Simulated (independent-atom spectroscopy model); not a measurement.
## KCa₂Ta₃O₁₀: ion backscattering

Material: KCa₂Ta₃O₁₀, density 5.803 g/cm³ (from a DFT-relaxed cell). Calculated for a thin film: kinematic factor at the mean atomic weight, Rutherford cross section in the laboratory frame with L'Ecuyer screening, area = atoms × cross section. Energy loss, isotope splitting and nuclear resonances are left out, resolution is ideal, and atoms about as light as the ion give no peak.

Conditions: 0.3 MeV ¹H ions, scattering angle 165°.

```tsv
energy (keV)	assignment	relative intensity	kinematic factor	cross section (b/sr)
234.1	O	4.2	0.7805	0.944
271.1	K	2.4	0.9036	5.33
271.8	Ca	5.2	0.9059	5.90
293.5	Ta	100.0	0.9784	75.4
```

Q: How do the shares of the listed intensity compare with the atomic fractions?

A: Ta: 89.5 % of the intensity, 18.8 % of the atoms; Ca: 4.7 % of the intensity, 12.5 % of the atoms; O: 3.7 % of the intensity, 62.5 % of the atoms; K: 2.1 % of the intensity, 6.2 % of the atoms. The Rutherford cross section grows roughly as Z².
